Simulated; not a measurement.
The elements of this relaxed trial crystal are hidden behind letters.

```
lattice vectors (Å)
   3.5482    0.0000    0.0000
   0.0000    3.5482    0.0000
   0.0000    0.0000    3.5482
fractional positions
X 0.0000 0.0000 0.0000
Z 0.0000 0.5000 0.5000
Z 0.5000 0.5000 0.0000
Z 0.5000 0.0000 0.5000
```

These are results of an electronic-structure code, DFT PBE, scalar-relativistic, plane waves, PAW, and for the lanthanide a 4f-in-core norm-conserving potential, not measurements. Plane waves to 690 eV, a 14×14×14 mesh through Γ for the 4-atom cell and 0.10 eV Gaussian smearing; no spin polarisation.

```
Space group                                 : Pm-3m (No. 221)
Conventional cell                           : a = 3.548 Å
Volume per atom                             : 11.17 Å³
Density                                     : 7.37 g/cm³
Formation energy                            : −1.32 eV/atom
Gap on the 14×14×14 mesh of the 4-atom cell : 0 eV (a metal)
```

Energies are uncorrected and count from the elements' standard states at the same level.

Task: X is a lanthanide and Z is a p-block element of period 2. Which elements are they?

Result: X = Sm, Z = O, so the formula is SmO3. Density times volume gives a mean mass of 7.37 × 11.17/1.6605 = 49.6 u per atom, and this set has 49.6 u. Around Sm lie 12 O at 2.51 Å; around O lie 4 Sm at 2.51 Å and 8 O at 2.51 Å. Other sets within the hints have nearly the same mass, so mass alone doesn't settle it; this one was computed.

An odd number of valence electrons (the lanthanide is held trivalent, its 4f shell in the core) allows no gap without spin; another valence of the lanthanide, a larger cell or a magnetic state could open one. The cell is a metal run without spin; a magnetic state may lie lower. Symmetry constrained the relaxation, so the result can be a saddle point. Another cell of SmO3 relaxed alike, in P1, lies 0.59 eV/atom lower, so this cell isn't the stable form at this level.

The lanthanide is trivalent by construction, without f bands, f moments or other valences. The reference runs of the other elements, and any phases without the lanthanide, used 420 eV, which shifts energies against them by under 10 meV/atom. The lanthanide's reference is the lowest of its hcp, dhcp and fcc cells.

Wall-clock times, where recorded: PBE single point (4 atoms), 0.68 s; PBE cell relaxation (4 runs, 4 to 8 atoms), 2.5 s to 4.1 min each. They ran on one thread of AMD EPYC 9R45 (Zen 5). Launch command: `dft run input.yaml --threads 1 --pin off --max-ram 2560MiB --backend cpu --events-out ev --progress --plain --runs-dir out`. This isn't a like-for-like benchmark. The hosts were shared with other jobs. The program was a development build.
